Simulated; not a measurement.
LuAlN$_{2}$ in space group P3m1 (No. 156; Lu on 1b, N on 1b, Al on 1c, N on 1c) at seven volumes, the unnamed program at the PBE level (PAW), shape and atoms relaxed at each. One row is withheld.

| V (Å³/atom) | P (GPa) | gap on the k-mesh (eV) |
|---|---|---|
| 12.517 | 15.97 | 2.35 |
| 12.930 | 9.83 | 2.25 |
| 13.343 | 4.55 | 2.15 |
| 13.755 | 0.00 | 2.05 |
| 14.168 | -3.93 | 1.94 |
| 14.581 | -7.31 | 1.84 |
| 14.993 | ? | ? |

Q: Fit the shown pressures and predict the withheld one.

A: Third-order Birch–Murnaghan: P = (3/2)B₀(x^(7/2) − x^(5/2))[1 + (3/4)(B′ − 4)(x − 1)] with x = (V₀/V)^(2/3). Least squares on the six rows gives V₀ = 13.755 Å³/atom, B₀ = 140.7 GPa, B′ = 3.93. At V = 14.993, x = 0.9442 and P = -10.24 GPa. The run itself gave -10.22 GPa.

Q: Do the same for the gap.

A: A parabola in y = ln(V/V₀) gives E_g = 2.05 + (-3.4)y + (-2)y² eV; at y = 0.0862 the fit, before its coefficients are rounded, gives 1.73 eV. The run gave 1.74 eV.

The start of the workflow was typed in or built on a structure type; neither database checked (COD, Materials Project) lists it. Whether it is the stable phase at ambient conditions was not checked. The cell was relaxed with PBE under the symmetry of its start; whether a distortion lowers the energy is not shown. Scalar-relativistic: spin–orbit coupling is off unless named, which matters more the heavier the elements.

Potentials: the earlier of the program's two PAW sets.
